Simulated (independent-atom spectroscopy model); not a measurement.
## BaSrEuSbO₆: ion backscattering

Material: BaSrEuSbO₆, density 6.32 g/cm³ (from a DFT-relaxed cell). Calculated for a thin film: kinematic factor at the mean atomic weight, Rutherford cross section in the laboratory frame with L'Ecuyer screening, area = atoms × cross section. Energy loss, isotope splitting and nuclear resonances are left out, resolution is ideal, and atoms about as light as the ion give no peak.

Conditions: 1 MeV ⁴He ions, scattering angle 170°.

```csv
energy (keV),assignment,relative intensity,kinematic factor,cross section (b/sr)
362,O,8.7,0.3625,0.296
834,Sr,36.7,0.8340,7.47
878,Sb,65.9,0.8776,13.4
891,Ba,79.3,0.8907,16.1
901,Eu,100.0,0.9007,20.3
```
